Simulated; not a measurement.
# MnO₂: predicting SCF behaviour

We look at MnO₂: the coordinates of a database entry, unrelaxed (space group Pnma), with 12 atoms per cell. Forces or pressure are large there, so the entry is far from the computed equilibrium and may be faulty or of a sample under other conditions. Source: COD entry 9016028; the sample's temperature and pressure aren't taken into account, and it need not be the stable phase.

```xyz
12
Lattice="9.3200 0.0000 0.0000 0.0000 2.8500 0.0000 0.0000 0.0000 4.4600" Properties=species:S:1:pos:R:3 pbc="T T T"
Mn    5.9648    0.7125    2.1408
Mn    3.3552    2.1375    2.3192
Mn    1.3048    0.7125    0.0892
Mn    8.0152    2.1375    4.3708
O     4.9862    2.1375    1.2934
O     4.3338    0.7125    3.1666
O     0.3262    2.1375    0.9366
O     8.9938    0.7125    3.5234
O     7.3162    0.7125    0.8474
O     2.0038    2.1375    3.6126
O     2.6562    0.7125    1.3826
O     6.6638    2.1375    3.0774
```

Site labels below count the atoms in this order, from 1.

Theory: development build ahead of 0.2.0, DFT, PBE, PAW, plane waves, scalar-relativistic.

* Plane-wave cutoff: 420 eV
* k-point mesh: 2×7×4 (Γ-centred)
* Occupations: Fermi–Dirac smearing, 0.05 eV
* Spin: collinear, starting moments Mn1 4.50, Mn2 4.50, Mn3 4.50, Mn4 4.50 μB

Site moments are integrals over atomic spheres and don't add up to the total.

The starting density is a sum of atomic densities. β is the mixing step of the charge; the magnetisation has a step of its own, which the program sets unless it is named.

A semilocal functional without U tends to delocalise d and f electrons, and can give a metal where the real compound is an insulator. Gaps of semilocal functionals run low against measured ones. Only one magnetic start was run, with no search, so the state need not be the lowest.

Default run: converged in 12 iterations, ferromagnetic, site moments Mn1 2.41, Mn2 2.41, Mn3 2.41, Mn4 2.41 μB, total 12.00 μB per cell, a gap of 0.40 eV on the k-mesh. The search for lower states is off, and runs that name a mixer don't switch to direct minimisation.

(1) Change to iteration limit 10. Does it converge, and to what?

(2) Change to Broyden, β 1.0, history 2, no preconditioner (limit 70 iterations). Does it converge, and to what?

(3) Change to MSR1 mixing, preconditioner Kerker (limit 70 iterations). Does it converge, and to what?

(4) Rank these settings by the iterations they needed, fewest first.
A. MSR1 mixing, preconditioner Kerker
B. Broyden, β 0.5, history 8, no preconditioner
C. Broyden, β 0.4, magnetisation mixing 1.6
D. default SCF settings

## Answers

(1) Not converged after 10 iterations. The run is cut off after 10 iterations, too early to settle (residual 8.5e+01 eV at the start, 9.8e-06 eV at the end).

(2) Not converged after 70 iterations. The residual swings between 6e-01 and 2e+03 eV, and the moment between -9.5 and 12.0 μB, without settling.

(3) Converged in 14 iterations: the same free energy.

(4) D (12), A (14), B (16), C (17).

Run times: 6 timed runs behind this (inputs of 12 atoms; 2 unconverged or failed) lasted 15 s to 2.4 min of wall time each (median 22 s), on 2 threads of Arm Neoverse V2. Launch command: `dft run input.yaml --threads 2 --pin off --max-ram 5120MiB --backend cpu --events-out ev --progress --plain --runs-dir out`. The hosts were shared with other jobs, which can slow a run.
